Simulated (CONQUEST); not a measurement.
CONQUEST run on BaTiO₃ (P4mm, 5 atoms in the cell; from Materials Project mp-5986, changed as shown): self-consistent single point.

All values come from this method and carry its errors: PBE, numerical atomic orbitals double-zeta with polarisation (the shipped basis), PseudoDojo norm-conserving potentials made for PBE run with CONQUEST.

The change in words: volume scaled by 1.06. Reference geometry (P4mm):
```yaml
crystal:
  lattice:
    - [3.99038, 0.00000, 0.00000]
    - [0.00000, 3.99038, 0.00000]
    - [0.00000, 0.00000, 4.10266]
  atoms:
    - { symbol: Ba, position: [0.50000, 0.50000, 0.58254] }
    - { symbol: Ti, position: [0.00000, 0.00000, 0.10004] }
    - { symbol: O, position: [0.00000, 0.50000, 0.06422] }
    - { symbol: O, position: [0.50000, 0.00000, 0.06422] }
    - { symbol: O, position: [0.00000, 0.00000, 0.54897] }
```

Reference input (self-consistent single point, DFT, PBE, numerical atomic orbitals double-zeta with polarisation (the shipped basis), PseudoDojo norm-conserving potentials made for PBE): basis = DZP; Diag.MPMeshX, Y, Z = 5 5 5; potentials = PseudoDojo norm-conserving PBE; Grid.GridCutoff = 175 Ha; DM.SolutionMethod = diagon; Diag.SmearingType = 1; Diag.kT = 0.000367 Ha; Diag.GammaCentred = true; Diag.MPOrder = 0; minE.SCTolerance = 1.0e-06; SC.MaxIters = 100; SC.LinearMixingFactor = 0.3. This run's input differs from it in these lines:

```diff
@@ -32,5 +32,5 @@
 # file: input.coords
-     7.540725333      0.000000000      0.000000000
-     0.000000000      7.540725333      0.000000000
-     0.000000000      0.000000000      7.752903782
+     7.688620969      0.000000000      0.000000000
+     0.000000000      7.688620969      0.000000000
+     0.000000000      0.000000000      7.904960595
 5
```

The program printed (abridged):

```
    new_SC_potl: Starting.  Tolerance:  0.10000E-05

    PulayMixSC: Starting Pulay mixing, A_up =  0.300 A_dn =  0.300
    PulayMixSC: Spin non-polarised calculation.
          Harris-Foulkes Energy            :     -3743.013223361849668 eV
          (TS=0 as O(N) or entropic contribution is negligible)
          DFT Total Energy                 :     -3723.381913983272170 eV
          Total number of electrons        :        39.999999999999162
    PulayMixSC: Pulay iteration     1 residual:              0.94482E-02
          Harris-Foulkes Energy            :     -3737.738647977237633 eV
   [... lines left out ...]
          (TS=0 as O(N) or entropic contribution is negligible)
          DFT Total Energy                 :     -3737.475114891019530 eV
          Total number of electrons        :        40.000023408180375
    PulayMixSC: Pulay iteration    10 residual:              0.10383E-05
          Harris-Foulkes Energy            :     -3737.475114915221184 eV
          (TS=0 as O(N) or entropic contribution is negligible)
          DFT Total Energy                 :     -3737.475114913436300 eV
          Total number of electrons        :        40.000023413856496
    PulayMixSC: Pulay iteration    11 residual:              0.29972E-06
    PulayMixSC: Reached SCF tolerance of  0.29972E-06 after     11 iterations
      | Number of electrons      =        40.000023
      |* band energy as 2Tr[K.H] =      -938.918721824350655 eV
      |  screened ion-ion energy =     -2817.289638167499561 eV
      |  Ha correction           =        -9.453430369649402 eV
      |  XC correction           =        28.186537001585005 eV
      |* Harris-Foulkes energy   =     -3737.475114915221184 eV
      |* DFT total energy        =     -3737.475114913436300 eV
      |  estimated accuracy      =        -0.000000001784994 eV

    force: Forces on atoms (eV/a0)
    force:  Atom   X              Y              Z
    force:     1  -0.0000000000  -0.0000000000   0.0031291032
    force:     2  -0.0000000000  -0.0000000000   0.2639007112
   [... lines left out ...]
    force:     5  -0.0000000000  -0.0000000000  -0.2432517925

    force: Maximum force :        0.26390071(eV/a0) on atom         2 in z direction
    force: Force Residual:        0.16052182 eV/a0
    force: Total stress:          5.46253835     5.46253835     5.67243052 GPa
    force: Average pressure:     -5.53250241 GPa

    force: Finished force
    get_E_and_F: Change in energy during last step of electronic optimisation:  0.38654E-09
```

The run converged in 11 iterations. CONQUEST prints the stress tensor with tension positive. Against the reference run the free energy rises by 6.5 meV/atom, the pressure goes from 3.52 to -5.53 GPa and the largest force goes from 0.134 to 0.499 eV/Å.

The program uses no crystal symmetry, so grid and mesh can part values that symmetry would make equal. The atom-centred basis is finite, which shifts total energies, pressures and forces against plane waves. The structure comes from a collection of computed structures, made at another level of theory; the collection holds predicted forms beside known ones.

Cost on one core: about 120 core-seconds (a rough figure).
